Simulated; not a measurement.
A starting guess for AlOs:

```yaml
crystal:
  lattice:
    - [2.69902, 0.00000, 0.00000]
    - [0.00000, 2.69902, 0.00000]
    - [0.00000, 0.00000, 3.53765]
  atoms:
    - { symbol: Al, position: [0.50000, 0.50000, 0.50000] }
    - { symbol: Os, position: [0.00000, 0.00000, 0.00000] }
```

Question: What pressure does DFT-r²SCAN with PAW potentials find here?

Answer: 21.6 GPa.

Question: Cell and atoms are relaxed under the start's symmetry. What changes?

Answer: The volume grows by 4.4 % and the energy changes by -340 meV/atom; the space group stays P4/mmm, but the cell ends almost cubic, close to the CsCl type (Pm-3m). Structure at the end of this first relaxation, on a 12×12×9 k-mesh:
```yaml
crystal:
  lattice:
    - [2.99461, 0.00000, 0.00000]
    - [0.00000, 2.99461, 0.00000]
    - [0.00000, 0.00000, 2.99952]
  atoms:
    - { symbol: Al, position: [0.50000, 0.50000, 0.50000] }
    - { symbol: Os, position: [0.00000, 0.00000, 0.00000] }
```

A made-up cell: these elements were put on the sites of a structure type; the Crystallography Open Database copy checked does not list it. Its standing as an ambient phase is unchecked. Symmetry was held in the r²SCAN relaxation; whether a distortion lowers the energy is not shown. The run is not spin-polarised. Scalar-relativistic: spin–orbit coupling is off unless named, which matters more the heavier the elements.

Potentials: the earlier of the program's two PAW sets. The files were generated under PBE; for other functionals the program regenerates the frozen cores, and for LDA and PBEsol the local potential too.
